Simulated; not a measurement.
Consider the following.

CuFe2Se2:
```
CELL_PARAMETERS angstrom
      3.60977     0.00000     0.00000
      0.00000     3.60977     0.00000
      0.00000     0.00000     6.52201
ATOMIC_POSITIONS crystal
  Fe 0.50000 0.50000 0.00000
  Fe 0.00000 0.00000 0.00000
  Se 0.50000 0.00000 0.25878
  Se 0.00000 0.50000 0.74122
  Cu 0.00000 0.00000 0.50000
```
The run is spin-polarised.

This is the PBE+D3(BJ)-relaxed structure.

Task: All from the unnamed program at the PBE+D3(BJ) level (PAW), unless another level is named. Give the magnetic order.

Result: ferromagnetic.

Task: What about the Bader charges?

Result: Fe +0.45 to +0.48, Se -0.67, Cu +0.40 e.

Space group P-4m2. The cell is a constructed one: a structure type filled with these elements; neither database checked (COD, Materials Project) lists it. Its standing as an ambient phase is unchecked. Symmetry was held in the PBE+D3(BJ) relaxation; whether a distortion lowers the energy is not shown. The final state is ferromagnetic, chosen from 3 collinear starts compared on coarse meshes (ties went to the first, and starts can fall back to one state), not a proven ground state. No Hubbard U is applied.

Potentials: the later of the program's two PAW sets.
